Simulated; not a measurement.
C:
```cif
data_C12
_chemical_formula_sum 'C12'
_space_group_name_H-M_alt 'P41212'
_space_group_IT_number 92
_space_group_name_Hall 'P 4abw 2nw'
_cell_length_a 3.79564
_cell_length_b 3.79564
_cell_length_c 4.67207
_cell_angle_alpha 90.000
_cell_angle_beta 90.000
_cell_angle_gamma 90.000
loop_
_atom_site_label
_atom_site_type_symbol
_atom_site_symmetry_multiplicity
_atom_site_Wyckoff_symbol
_atom_site_fract_x
_atom_site_fract_y
_atom_site_fract_z
_atom_site_occupancy
C1 C 4 a 0.42395 0.42395 0.00000 1
C2 C 8 b 0.12114 0.33295 0.21637 1
```

Relaxed at zero pressure with the unnamed program at the r²SCAN level (PAW).

Problem. The volume is lowered by 3 % and shape and atoms relax at that volume. What pressure results, and how do the axes share the change?

Solution. 13.2 GPa; a -0.9 %, b -0.9 %, c -1.2 %; the energy rises by 7 meV/atom.

Problem. The gap sampled on the k-mesh is 5.38 eV before. And after?

Solution. 5.43 eV.

Problem. Give the new structure.

Solution. 
Space group P4₁2₁2 (No. 92); a = b = 3.7607 Å, c = 4.6166 Å, α = β = γ = 90.00°

| atom | site | symmetry | x | y | z |
|---|---|---|---|---|---|
| C | 4a | ..2 | 0.4239 | 0.4239 | 0.0000 |
| C | 8b | 1 | 0.1209 | 0.3330 | 0.2176 |

The phase is kept; no other phase was compared at this pressure.

Space group P4_12_12. The start of the workflow was typed in or built on a structure type; neither database checked (COD, Materials Project) lists it. It is not the phase usual at ambient conditions (space group No. 194, 227). The r²SCAN relaxation kept the symmetry of its start; its stability against distortions is not shown here. The volume moved by 26 % from the start of the relaxation.

Potentials: the later of the program's two PAW sets.
